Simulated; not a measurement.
Si (P6_3/mmc) was relaxed and computed twice (plane waves, PAW), once with LDA and once with r²SCAN.

|  | run 1 | run 2 |
|---|---|---|
| cell | a = b = 3.802 Å, c = 6.289 Å, α = β = 90.00°, γ = 120.00° | a = b = 3.832 Å, c = 6.341 Å, α = β = 90.00°, γ = 120.00° |
| gap (eV) | 0.27 | 0.61 |
| B₀ by P(V) fit (GPa) | 96.3 | 96.6 |
| K_Hill (GPa) | 96.6 | 96.8 |
| G_Hill (GPa) | 62.0 | 67.6 |
| Θ_D (K) | 625 | 654 |

### Question
Which run used which functional?

### Answer
Run 1 is LDA, run 2 is r²SCAN.

Not the usual ambient phase: Si, P6_3/mmc (Si on 4f). All cells were relaxed under the symmetry of their starts (and spin orders); stability against distortions was not tested throughout.

Potentials: the later of the program's two PAW sets.

The program is a plane-wave DFT code.
